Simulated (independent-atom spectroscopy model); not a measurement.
## Photoelectron survey of PrGa₃Cu

Material: PrGa₃Cu, density 7.393 g/cm³ (from a cell in the Crystallography Open Database). Simulated survey. Each area is atoms × Dirac-Hartree-Slater cross section × dipole angular factor (unpolarised light) × TPP-2M mean free path, with flat transmission and tabulated elemental binding energies, so there are no chemical shifts. The TPP-2M gap parameter is set to 0, which shortens the paths if the solid is an insulator. At this photon energy non-dipole terms are ignored and TPP-2M is extrapolated. Listed are full shells bound by more than 14 eV, with kinetic energy above 150 eV and area above 1 % of the strongest (a doublet is listed only if both partners pass the cuts on binding and kinetic energy, and then whole if its stronger partner passes 1 %); Auger lines and the 2s levels of N, O and F are left out, and shallow levels are bands in real solids.

Input settings:

```yaml
task: "xps"
elements: ["Pr", "Ga", "Cu"]
counts: [1, 3, 1]
density: 7.393   # g/cm^3
photon_energy: 9251.7   # eV
source_analyser_angle: 54.7   # deg
valence_electrons: 29
tpp_gap_parameter: 0.0   # eV
```

Conditions: photon energy 9251.7 eV, 54.7° between source and analyser.

```csv
binding energy (eV),assignment,relative intensity
22.3,Pr 5p,1.8
37.4,Pr 5s,1.0
75.1,Cu 3p3/2,1.1
77.3,Cu 3p1/2,0.60
100.0,Ga 3p3/2,4.7
103.5,Ga 3p1/2,2.6
115.1,Pr 4d,4.3
122.5,Cu 3s,2.5
159.5,Ga 3s,9.4
217.6,Pr 4p3/2,7.7
236.3,Pr 4p1/2,4.5
304.5,Pr 4s,5.6
928.8,Pr 3d5/2,11.9
932.7,Cu 2p3/2,7.8
948.3,Pr 3d3/2,8.8
952.3,Cu 2p1/2,4.3
1096.7,Cu 2s,15.6
1116.4,Ga 2p3/2,32.5
1143.2,Ga 2p1/2,17.8
1242.0,Pr 3p3/2,33.1
1299.0,Ga 2s,56.4
1337.0,Pr 3p1/2,19.3
1511.0,Pr 3s,21.0
5964.0,Pr 2p3/2,100.0
6440.0,Pr 2p1/2,52.6
6835.0,Pr 2s,35.3
8979.0,Cu 1s,16.4
```

Question: How do the shares of the listed intensity compare with the atomic fractions?

Answer: Pr: 64.1 % of the intensity, 20.0 % of the atoms; Ga: 25.8 % of the intensity, 60.0 % of the atoms; Cu: 10.1 % of the intensity, 20.0 % of the atoms. Subshell cross sections and mean free paths differ from peak to peak.
